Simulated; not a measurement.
# PbF2 with Sc replacing Pb: gradients before and after relaxing the atoms

Start: a supercell of PbF2 (fluorite type, Fm-3m) built from a Materials Project structure (computed, not necessarily an observed phase), with all atoms left at the host's positions.

```
CELL_PARAMETERS angstrom
0.00000 5.91590 5.91590
5.91590 0.00000 5.91590
5.91590 5.91590 0.00000
ATOMIC_POSITIONS crystal
Sc 0.00000 0.00000 0.00000
Pb 0.00000 0.00000 0.50000
Pb 0.00000 0.50000 0.00000
Pb 0.00000 0.50000 0.50000
Pb 0.50000 0.00000 0.00000
Pb 0.50000 0.00000 0.50000
Pb 0.50000 0.50000 0.00000
Pb 0.50000 0.50000 0.50000
F 0.37500 0.37500 0.37500
F 0.37500 0.37500 0.87500
F 0.37500 0.87500 0.37500
F 0.37500 0.87500 0.87500
F 0.87500 0.37500 0.37500
F 0.87500 0.37500 0.87500
F 0.87500 0.87500 0.37500
F 0.87500 0.87500 0.87500
F 0.12500 0.12500 0.12500
F 0.12500 0.12500 0.62500
F 0.12500 0.62500 0.12500
F 0.12500 0.62500 0.62500
F 0.62500 0.12500 0.12500
F 0.62500 0.12500 0.62500
F 0.62500 0.62500 0.12500
F 0.62500 0.62500 0.62500
```

Atoms are numbered from 1 in the order listed; like atoms form one site, named after its first atom.

Level of theory: DFT, PBE, plane waves and PAW, scalar-relativistic, 420 eV cutoff, Γ-centred 3×3×3 k-points, Fermi–Dirac smearing 0.01 eV, cell charge +1.

The largest force at the start is 1.8 eV/Å. Relaxing the ions at fixed cell moves them by 0.311 Å at most (atom 17, F) and 0.182 Å rms.

```json
{"site": "Sc", "atom": "1", "moved (Å)": "0.000", "first shell before": "8 F at 2.56 Å", "first shell after": "8 F at 2.25 Å", "V_zz before (10²¹ V/m²)": "0.00", "η before": "–"}
{"site": "Pb2", "atom": "2", "moved (Å)": "0.000", "first shell before": "8 F at 2.56 Å", "first shell after": "8 F at 2.55–2.68 Å", "V_zz before (10²¹ V/m²)": "4.88", "η before": "0.99"}
{"site": "F9", "atom": "9", "moved (Å)": "0.050", "first shell before": "4 Pb at 2.56 Å", "first shell after": "4 Pb at 2.55–2.61 Å", "V_zz before (10²¹ V/m²)": "-0.21", "η before": "0.00"}
{"site": "F12", "atom": "12", "moved (Å)": "0.311", "first shell before": "3 Pb at 2.56 Å, 1 Sc at 2.56 Å", "first shell after": "1 Sc at 2.25 Å, 3 Pb at 2.68 Å", "V_zz before (10²¹ V/m²)": "3.85", "η before": "0.00"}
```

Task: How do the gradients change?

Result: 

```json
{"site": "Sc", "atom": "1", "V_zz after": "0.00", "η after": "–", "change of V_zz": "0.00"}
{"site": "Pb2", "atom": "2", "V_zz after": "-6.78", "η after": "0.17", "change of V_zz": "–"}
{"site": "F9", "atom": "9", "V_zz after": "0.26", "η after": "0.00", "change of V_zz": "+0.47"}
{"site": "F12", "atom": "12", "V_zz after": "3.60", "η after": "0.00", "change of V_zz": "-0.25"}
```

The largest change of V_zz along a kept axis is on F9, from -0.21 to 0.26. The whole tensor moves most on Pb2, by 2.85 along its most changed direction. In per cent, |V_zz| changes by -6 on F (all sites that start above 0.5, bar those whose gradient vanishes or changes sign or whose main axis turns by over 40°). V_zz changes sign on F9 (same axis). On Pb2 the largest principal value lies along another axis in the second run, so the two V_zz can't be compared directly. Other sites without a gradient aren't listed.

The defect repeats with the cell of 24 atoms, so it feels its images: sites between two images don't show the values beside a lone defect, and zeros or small values of η there can come from the images' arrangement. A uniform background compensates the cell's charge. Spin–orbit coupling is left out, which by the program's warning shifts gradients at and beside heavy atoms such as Pb by some per cent, and by up to a factor of two.
Before: The neighbours have not yet relaxed around the defect (largest force 1.8 eV/Å), so a real crystal will differ.
After: The relaxation keeps the site symmetry m-3m of the start, so the impurity can't leave its site; a start off the site could end lower.

Cost: of two timed runs behind this (inputs of 24 atoms), the shorter needed 21 s of wall time and the longer 59 s, on one thread of Arm Neoverse V2. Launch command: `dft run input.yaml --threads 1 --pin off --max-ram 3072MiB --backend cpu --events-out ev --progress --plain --runs-dir out`. The machines were shared, and the program was a development build.
